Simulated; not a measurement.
Input file:

```yaml
crystal:
  lattice:
    - [2.3071640494, 1.332041785, 7.6410858582]
    - [-2.3071640494, 1.332041785, 7.6410858582]
    - [0.0, -2.6640835699, 7.6410858582]
  atoms:
    - { symbol: Te, position: [0.5, 0.5, 0.5] }
    - { symbol: Pb, position: [0.7382705841, 0.7382705841, 0.7382705841] }
    - { symbol: Pb, position: [0.2617294159, 0.2617294159, 0.2617294159] }
    - { symbol: Se, position: [0.0, 0.0, 0.0] }
basis:
  ecutwfc: 420
kpoints:
  mp_grid: { grid: [9, 9, 9] }
hamiltonian:
  xc: pbe
scf:
  occupations: { method: gaussian, width: 0.05 }
output:
  forces: true
  stress: true
  eigenvalues: true
  populations: true
```

It can be run as
```bash
dft run input.yaml --threads 1 --pin off --backend cpu --events-out ev --progress --plain --runs-dir out  # memory cap (--max-ram) not shown
```

All numbers below come from DFT PBE, scalar-relativistic, plane waves, PAW.

Abridged output:

```
Pseudopotentials: kind: paw
Pseudopotential: Te, paw, valence charge 16, recommended cutoff 420 eV (normal)
Pseudopotential: Pb, paw, valence charge 14, recommended cutoff 420 eV (normal)
Pseudopotential: Se, paw, valence charge 16, recommended cutoff 420 eV (normal)
Functional definition: PBE
Crystal: 4 atoms, lattice volume = 140.897 Å³
Basis set: ecut = 420 eV, 2791 PW (Γ), FFT grids on a1−a3, a2−a3, a3, exchange–correlation on 64×64×120 points (8 copies of the dense FFT grid, shifted against one another)
Bands: 36, of which v1, the nominal top of the filled ones, is band 30 counted from 1 (29 counted from 0)
Symmetry: 12 space group operations
Space group: R-3m (ITA 166), of the structure as read, at distance tolerance 5.2e-5 Å
k-points: 85 of 729
Initial density: superposition of atomic densities (neutral atoms: chi_scale 0, normalization atom), corrected by the library's trained network
Initial wavefunctions: pseudopotential atomic-orbital guess
Functional: x = pbe(κ = 0.804, μ = 0.21951497), c = pbe(β = 0.06672455)
SCF iter   1: F=—  HF=-36263.568917 eV  |F-HF|=—  |Δ(HF+E_count)|=         —  Δρ=7.56e-4  dr2=9.53e-4  ethr=1.77e-3  ⟨swp⟩=8.6  Hψ=13344  notcnv=0
SCF iter   2: F=—  HF=-36263.566340 eV  |F-HF|=—  |Δ(HF+E_count)|=   2.58e-3  Δρ=4.52e-4  dr2=2.78e-4  ethr=1.59e-6  ⟨swp⟩=2.7  Hψ=6270  notcnv=0  defer=7
SCF iter   3: F=—  HF=-36263.566451 eV  |F-HF|=—  |Δ(HF+E_count)|=   1.10e-4  Δρ=2.09e-4  dr2=7.34e-5  ethr=4.64e-7  ⟨swp⟩=3.0  Hψ=5354  notcnv=0  defer=7
SCF iter   4: F=—  HF=-36263.566516 eV  |F-HF|=—  |Δ(HF+E_count)|=   6.54e-5  Δρ=5.56e-5  dr2=6.95e-6  ethr=1.22e-7  ⟨swp⟩=2.0  Hψ=3782  notcnv=0  defer=7
SCF iter   5: F=—  HF=-36263.566519 eV  |F-HF|=—  |Δ(HF+E_count)|=   3.31e-6  Δρ=2.55e-5  dr2=1.02e-6  ethr=1.16e-8  ⟨swp⟩=2.0  Hψ=5485  notcnv=0  defer=7
SCF iter   6: F=-36263.566519 eV  HF=-36263.566519 eV  |F-HF|=2.15e-8  |Δ(HF+E_count)|=   5.84e-8  Δρ=6.15e-6  dr2=6.37e-8  ethr=1.67e-10  ⟨swp⟩=7.9  Hψ=16169  notcnv=0
SCF 1 converged in 6 iterations: F = -36263.566519 eV  dr2 = 6.37e-8
SCF converged after 6 iterations
Free energy (F): -36263.566519 eV
Harris-Foulkes:  -36263.566519 eV  (|F-HF|=2.15e-8)
Internal energy: -36263.566519 eV  (E = F + TS)
E sigma→0 (E₀):  -36263.566519 eV
Fermi energy:    7.310891 eV
--- Per-component energies (eV) ---
  E_band       = -832.551790
  E_kinetic    = 868.363583
  E_local      = -6392.966605  (includes V_loc(G=0)·N_el)
  E_nonlocal   = -206.297894
  E_hartree    = 3093.471607
  E_xc         = -668.410097
  E_vxc        = -464.584016  (∫ρ·V_xc dr)
  E_paw        = -27380.965897  (= ΣΔE_a)
  E_vpaw       = -824.003587  (= ΣTr[D̂ρ^β])
  E_aug_tail   = -0.000607  (compensation charges beyond the density's cutoff)
  E_ewald      = -5576.760609
  E_smearing   =  0.000000  (= −TS)
--- Forces (eV/Å), atoms counted from 1 ---
  atom   1  Te     0.00000000     0.00000000     0.00000000
  atom   2  Pb     0.00000000     0.00000000     0.76506235
  atom   3  Pb     0.00000000     0.00000000    -0.76506235
  atom   4  Se     0.00000000     0.00000000     0.00000000
--- Stress (GPa, compression-positive) ---
       -2.208939       0.000000       0.000000
        0.000000      -2.208939       0.000000
        0.000000       0.000000      -3.214083
  P = ⅓ Tr σ = -2.5440 GPa (-25.440 kbar)
--- Band table (eV; the first three rows and the last of 85) ---
  k-point 0: bands = ["-39.9992", "-39.9992", "-39.9735", "-39.9735", "-39.9637", "-28.5584", "-28.5488", "-28.5488", "-28.5153", "-28.5153", "-9.6823", "-9.6823", "-9.6752", "-9.6752", "-9.6685", "-9.6665", "-9.6652", "-9.6652", "-9.6482", "-9.6482", "-5.6474", "-3.1546", "-1.0755", "0.6886", "5.2779", "5.2779", "5.8418", "6.8881", "6.8881", "6.8897", "7.7696", "8.6533", "8.6533", "11.2242", "11.2242", "11.3195"]
  k-point 1: bands = ["-39.9992", "-39.9992", "-39.9735", "-39.9735", "-39.9637", "-28.5584", "-28.5488", "-28.5488", "-28.5152", "-28.5152", "-9.6862", "-9.6805", "-9.6760", "-9.6741", "-9.6675", "-9.6656", "-9.6651", "-9.6645", "-9.6500", "-9.6480", "-5.5859", "-3.1068", "-1.0085", "0.4993", "5.1016", "5.1692", "5.8202", "6.3128", "6.5522", "6.7323", "8.3500", "8.9301", "9.6440", "10.2950", "11.0879", "11.0931"]
  k-point 2: bands = ["-39.9992", "-39.9992", "-39.9735", "-39.9735", "-39.9637", "-28.5583", "-28.5488", "-28.5488", "-28.5152", "-28.5150", "-9.6965", "-9.6779", "-9.6776", "-9.6709", "-9.6707", "-9.6641", "-9.6617", "-9.6609", "-9.6524", "-9.6478", "-5.4190", "-2.9735", "-0.8634", "0.0791", "4.2915", "4.9244", "5.5818", "6.0040", "6.4368", "6.6355", "8.6968", "9.3261", "9.5059", "10.7055", "10.8461", "11.1647"]
  k-point 84: bands = ["-39.9992", "-39.9992", "-39.9735", "-39.9735", "-39.9637", "-28.5584", "-28.5488", "-28.5488", "-28.5152", "-28.5152", "-9.6846", "-9.6792", "-9.6758", "-9.6725", "-9.6694", "-9.6661", "-9.6656", "-9.6644", "-9.6506", "-9.6493", "-5.5552", "-3.2988", "-0.3240", "-0.0283", "4.8942", "5.1329", "5.8531", "6.4703", "6.7946", "6.8324", "8.5435", "8.8521", "9.1379", "10.4325", "10.5864", "10.9381"]
--- Löwdin populations: 4 sites ---
  site symbol q [e]
     0     Te     16.2935
     1     Pb     13.6067
     2     Pb     13.6067
     3     Se     16.4008
  spilling = 0.001537 (of n_electrons = 60.000000)
```

The run converged.

Spin–orbit coupling is left out, which can shift energies with elements as heavy as these.

Run time: the PBE single point behind this (4 atoms in its input) took 63 s of wall time on one thread (processor not recorded). The program was a development build.
